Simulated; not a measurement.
**What moves the field gradients of InSe?**

Cell of run 1: a Materials Project structure (computed, not necessarily an observed phase).

```cif
data_InSe
_symmetry_space_group_name_H-M 'P6_3/mmc'
_symmetry_Int_Tables_number 194
_cell_length_a 4.0417
_cell_length_b 4.0417
_cell_length_c 17.4284
_cell_angle_alpha 90.000
_cell_angle_beta 90.000
_cell_angle_gamma 120.000
loop_
_atom_site_label
_atom_site_type_symbol
_atom_site_symmetry_multiplicity
_atom_site_Wyckoff_symbol
_atom_site_fract_x
_atom_site_fract_y
_atom_site_fract_z
In In 4 f 0.3333 0.6667 0.3303
Se Se 4 f 0.3333 0.6667 0.5973
```

One atom of each set is listed.

Relaxed positions (PBE, cell held):

In (0.3333, 0.6667, 0.3306)
Se (0.3333, 0.6667, 0.5953)

All runs are DFT with the program (plane waves and PAW, scalar-relativistic unless spin–orbit coupling is named, Γ-centred meshes, Fermi–Dirac smearing where given) in this cell.

Run 1: PBE, atoms as given; 420 eV, 9×9×2 k-points, smearing 0.05 eV.
Run 2: PBE, atoms relaxed; 420 eV, 9×9×2 k-points, smearing 0.05 eV.
Run 3: r2SCAN, at the relaxed atoms; 500 eV, 9×9×2 k-points, smearing 0.05 eV.

(1) What does each run give, and what moves the gradients most?

Answers

(1) 

```
run    In V_zz (η)   Se V_zz (η)
  1  -10.81 (0.00)  -7.96 (0.00)
  2  -10.76 (0.00)  -6.64 (0.00)
  3  -11.70 (0.00)  -6.40 (0.00)
```

V_zz in 10²¹ V/m². Against run 1, the gradient tensors on these sites move by at most 1.33 in run 2 (Se), 1.57 in run 3 (Se). Taken one at a time, the positions of the atoms (as given or relaxed) move the tensors on these sites by up to 1.33 (largest principal value of the change, on Se), the functional (r2SCAN with its higher cutoff) by 0.94 (In).

Without spin–orbit coupling (the program notes it for In) the gradients can shift by some per cent, and by up to a factor of two, as the program warns.

Time and hardware: 3 timed runs behind this (inputs of 8 atoms) needed 29 to 59 s of wall time each, on one thread of Arm Neoverse V2. Launch command: `dft run input.yaml --threads 1 --pin off --max-ram 3072MiB --backend cpu --events-out ev --progress --plain --runs-dir out`. The hosts were shared, so the times are rough. The program was a development build.
